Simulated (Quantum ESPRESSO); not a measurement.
## Electric field gradients in Ba₂HfO₄

```yaml
crystal:
  lattice:
    - [-2.08030, 2.08030, 6.77790]
    - [2.08030, -2.08030, 6.77790]
    - [2.08030, 2.08030, -6.77790]
  atoms:
    - { symbol: Ba, position: [0.35256, 0.35256, 0.00000] }
    - { symbol: Ba, position: [0.64744, 0.64744, 0.00000] }
    - { symbol: Hf, position: [0.00000, 0.00000, 0.00000] }
    - { symbol: O, position: [0.50000, 0.00000, 0.50000] }
    - { symbol: O, position: [0.00000, 0.50000, 0.50000] }
    - { symbol: O, position: [0.15461, 0.15461, 0.00000] }
    - { symbol: O, position: [0.84539, 0.84539, 0.00000] }
```
Geometry: a computed entry of the Materials Project; it was not checked against measured cells. It is Ba2HfO4 in I4/mmm; whether this form has been observed was not checked. Stability against distortions was not tested. Forces on the atoms reach 0.22 eV/Å at this level. The run has no spin polarisation.

Principal values are ordered |Vxx| ≤ |Vyy| ≤ |Vzz|, η = (Vxx − Vyy)/Vzz, and C_Q = eQVzz/h is given by its size. Cores are frozen. Against all-electron runs on small test molecules, this scheme's |Vzz| missed by −2 to +6 % on O. Ba, Hf had no test against all-electron runs. Spin–orbit coupling is left out, a limit on Ba, Hf. Where η passes 0.9 the sign of Vzz means little.

Quadrupole moments taken as inputs (sizes, barn, from the tables of PySCF and pymatgen): ¹³⁷Ba 0.245, ¹⁷⁷Hf 3.37, ¹⁷O 0.0256.

Task: What do the calculations give at each independent site (field gradients by a PBE PAW density (pw.x of a modified build of Quantum ESPRESSO, JTH datasets) with the all-electron reconstruction of Petrilli and co-workers, 22.5 Ha, k-mesh 8×8×8 through Γ)?

Result: 
```csv
site,site symmetry,Vzz (10²¹ V/m²),η_Q,∣C_Q∣ (MHz)
"Ba (atoms 1, 2)",4mm,-5.57,0.00,33.0 (¹³⁷Ba)
Hf (atom 3),4/mmm,-2.86,0.00,233 (¹⁷⁷Hf)
"O1 (atoms 4, 5)",mmm,0.78,0.99,0.48 (¹⁷O)
"O2 (atoms 6, 7)",4mm,-1.87,0.00,1.16 (¹⁷O)
```
